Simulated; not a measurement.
The cell whose phonons are given is a generated cell of TiPd: the first start was made by placing the elements on the sites of a structure type, and the end was not matched to a known phase here, so it may be hypothetical.

Phonons of a relaxed structure of TiPd by density-functional perturbation theory (low response-accuracy setting, no LO–TO term) at Γ and zone-boundary points with q components 0 or ½ of the primitive reciprocal vectors. All values below come from PBEsol (plane waves to 420 eV, PAW, scalar-relativistic). Γ-centred k-mesh 18×18×18, Fermi–Dirac smearing 0.05 eV. The values are rounded to 5 cm⁻¹; in metals and narrow-gap cells they move by 10 % and more with mesh and smearing.

```xyz
4
Lattice="-1.9209 1.9209 4.0703 1.9209 -1.9209 4.0703 1.9209 1.9209 -4.0703" Properties=species:S:1:pos:R:3 pbc="T T T"
Ti     0.0000     1.9209     2.0352
Ti     0.0000     0.0000     0.0000
Pd     0.0000     0.0000     4.0703
Pd     1.9209     0.0000     2.0352
```

Space group I4₁/amd (No. 141).

```csv
q,wavenumbers (cm⁻¹; i marks imaginary)
Γ,"0 (×3), 140, 145 (×2), 175, 180 (×2), 205 (×2), 280"
"N (½, 0, 0)","90, 105, 125, 130, 140 (×2), 160, 175 (×2), 210, 245, 260"
"X (½, ½, 0)","85 (×4), 115 (×2), 165 (×2), 195 (×2), 250 (×2)"
"M (½, ½, ½)","60 (×2), 130 (×2), 135 (×2), 140 (×2), 210 (×2), 240 (×2)"
```

No instability shows at these points (nothing beyond 15i cm⁻¹, the threshold used here). Other wavevectors were not sampled, so this does not prove stability.

No spin polarisation in the result.
